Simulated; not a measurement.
Polymorphs of ZrO₂, each relaxed with DFT-PBEsol with PAW potentials:

A: P2_1/c
a = 5.128 Å, b = 5.212 Å, c = 5.296 Å, α = 90.00°, β = 99.60°, γ = 90.00°

```tsv
atom	site	symmetry	x	y	z
Zr	4e	1	0.2772	0.0433	0.2095
O	4e	1	0.0700	0.3366	0.3413
O	4e	1	0.5514	0.2577	0.0205
```

B: P4_2/nmc
a = 3.584 Å, b = 3.584 Å, c = 5.179 Å, α = 90.00°, β = 90.00°, γ = 90.00°

```csv
atom,site,symmetry,x,y,z
Zr,2a,-4m2,0.0000,0.0000,0.0000
O,4d,2mm.,0.5000,0.0000,0.2011
```

Question: Put the candidates in order of energy per atom at 0 K, lowest first, for PBEsol.

Answer: A (+0 meV/atom), B (+26 meV/atom)

Question: Give each one's gap.

Answer: A 3.60 eV; B 4.00 eV.

Not the usual ambient phase: B. All cells were relaxed under the symmetry of their starts (and spin orders); stability against distortions was not tested throughout. Rows with no word on spin ran without spin polarisation. Spin–orbit coupling is left out wherever it is not named.

Energies hold the estimated change up to a 700 eV cutoff; steps of a few meV lie near the error of the meshes.

Potentials: the earlier of the program's two PAW sets. The files were generated under PBE; for other functionals the program regenerates the frozen cores, and for LDA and PBEsol the local potential too.
